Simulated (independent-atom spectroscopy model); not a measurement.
**LaTlPd: ion backscattering**

Material: LaTlPd, density 10.364 g/cm³ (from a cell in the Crystallography Open Database). Calculated for a thin film: kinematic factor at the mean atomic weight, Rutherford cross section in the laboratory frame with L'Ecuyer screening, area = atoms × cross section. Energy loss, isotope splitting and nuclear resonances are left out, resolution is ideal, and atoms about as light as the ion give no peak.

Conditions: 0.2 MeV ¹H ions, scattering angle 170°.

```csv
energy (keV),assignment,relative intensity,kinematic factor,cross section (b/sr)
192.6,Pd,33.9,0.9631,66.8
194.3,La,51.3,0.9716,101
196.1,Tl,100.0,0.9806,197
```

Question: How do the shares of the listed intensity compare with the atomic fractions?

Answer: Tl: 54.0 % of the intensity, 33.3 % of the atoms; La: 27.7 % of the intensity, 33.3 % of the atoms; Pd: 18.3 % of the intensity, 33.3 % of the atoms. The Rutherford cross section grows roughly as Z².
